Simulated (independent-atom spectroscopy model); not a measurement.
# Neutron scattering length density of YbBi₂ClO₄

Material: YbBi₂ClO₄, density 8.84 g/cm³ (from a cell in the Crystallography Open Database). Calculated from tabulated bound coherent scattering lengths (real part) and cross sections, with absorption scaled as 1/v; nuclear scattering only.

Wavelength 1.798 Å.

| Item | Value |
| --- | --- |
| Scattering length density | 4.80 × 10⁻⁶ Å⁻² |
| Critical q | 0.0155 Å⁻¹ |
| Absorption coefficient | 0.527 cm⁻¹ |
| Incoherent coefficient | 0.0718 cm⁻¹ |
| N × coherent cross section (no crystal structure) | 0.510 cm⁻¹ |
| 1/e length, absorption and incoherent | 16.7 mm |
| X-ray scattering length density at Cu Kα (rₑNΣf₁, Henke) | 58.9 × 10⁻⁶ Å⁻² |
